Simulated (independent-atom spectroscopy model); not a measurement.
Simulated characterisation of EuSi₃Rh

Density 6.427 g/cm³ (from a DFT-relaxed cell); formula mass 339 g/mol; mass fractions Eu 44.8 %, Si 24.8 %, Rh 30.3 %.

**Photon attenuation.** Mixture-rule values, computed from tabulated elemental coefficients (Elam et al. 2002): photoabsorption, coherent and incoherent scattering.

```tsv
hν (keV)	μ/ρ (cm²/g)	half-value layer (mm)	photo (%)	coherent (%)	incoherent (%)
10	158.2	0.00682	98.4	1.6	0.0
17.48	35.82	0.0301	96.0	3.7	0.3
30	16.92	0.0637	95.5	3.8	0.7
40	7.868	0.137	93.1	5.4	1.5
67.5	5.015	0.215	93.9	3.7	2.4
122.1	1.093	0.987	83.4	6.0	10.6
200	0.3581	3.01	63.5	7.5	29.0
289	0.1886	5.72	43.5	7.1	49.4
447	0.1114	9.68	23.3	5.2	71.5
661.7	0.08052	13.4	12.5	3.4	84.1
```

**Electron mean free paths.** Computed with TPP-2M (inelastic) and free-atom Dirac partial waves (elastic, transport); the effective attenuation length for overlayers is L = λ(1 − 0.738 ω) with albedo ω = λ/(λ + λ_tr). The TPP-2M gap parameter is set to 0, which shortens the paths if the solid is an insulator. Both formulas are extrapolated above 2 keV.

TPP-2M valence count per formula unit: 29; free-electron plasmon energy 21.3 eV.

```
energy (eV)  inelastic λ (nm)  elastic (nm)  transport (nm)  albedo  attenuation length (nm)
        100             0.491         0.243           0.804   0.379                    0.354
        300             0.815         0.453            1.72   0.322                    0.622
       1000              1.88         0.892            5.55   0.253                     1.53
       3000              4.46          1.75            23.1   0.162                     3.93
       3320              4.84          1.87            26.7   0.154                     4.29
       8000              10.0          3.39            97.5   0.093                     9.35
       8630              10.7          3.57             109   0.089                     10.0
      10000              12.1          3.95             136   0.082                     11.4
```

**X-ray fluorescence.** Simulated primary fluorescence of a thick homogeneous sample (Sherman equation, xraylib cascade cross sections); no secondary enhancement or detector response. Only a fixed set of main lines is modelled (Kα, Kβ; from Sc Lℓ, Lη, Lα, Lβ1-4,6,15, Lγ1-3; from Gd Mα and Mβ, which are rough), and Siegbahn partners within 80 eV are merged at their weighted mean. Lines under 1 keV or 0.3 % are left out.

Conditions: 40 keV photons, incidence 90°, take-off 30° from the surface.

```tsv
energy (keV)	assignment	relative intensity	depth (μm)
5.843	Eu Lα1,2	0.72	2.7
6.457	Eu Lβ1	0.61	3.6
20.074	Rh Kα2	51.9	27
20.216	Rh Kα1	100.0	28
22.715	Rh Kβ1,3	34.8	36
23.172	Rh Kβ2	6.0	37
```

The depth is the 1/e sampling depth of each line in this geometry.
